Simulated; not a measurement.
SnO$_{2}$ (rutile, P4_2/mnm) at seven volumes, plane-wave PAW PBEsol, shape and atoms relaxed at each. One row is withheld.

| V (Å³/atom) | P (GPa) | gap on the k-mesh (eV) |
|---|---|---|
| 11.075 | 22.39 | 1.98 |
| 11.440 | 13.56 | 1.59 |
| 11.805 | 6.16 | 1.24 |
| 12.171 | 0.00 | 0.92 |
| 12.536 | -5.09 | 0.64 |
| 12.901 | ? | ? |
| 13.266 | -12.49 | 0.20 |

Question: Fit the shown pressures and predict the withheld one.

Answer: P = (3/2)B₀(x^(7/2) − x^(5/2))[1 + (3/4)(B′ − 4)(x − 1)] with x = (V₀/V)^(2/3). Least squares on the six rows gives V₀ = 12.172 Å³/atom, B₀ = 184 GPa, B′ = 5.42. At V = 12.901, x = 0.9620 and P = -9.14 GPa. The run itself gave -9.21 GPa.

Question: Do the same for the gap.

Answer: A parabola in y = ln(V/V₀) gives E_g = 0.92 + (-9.8)y + (16)y² eV; at y = 0.0582 that is 0.41 eV. The run gave 0.40 eV.

The cell was relaxed with PBEsol under the symmetry of its start. Scalar-relativistic: spin–orbit coupling is off unless named, which matters more the heavier the elements.

Potentials: the earlier of the program's two PAW sets. The files were generated under PBE; for other functionals the program regenerates the frozen cores, and for LDA and PBEsol the local potential too.
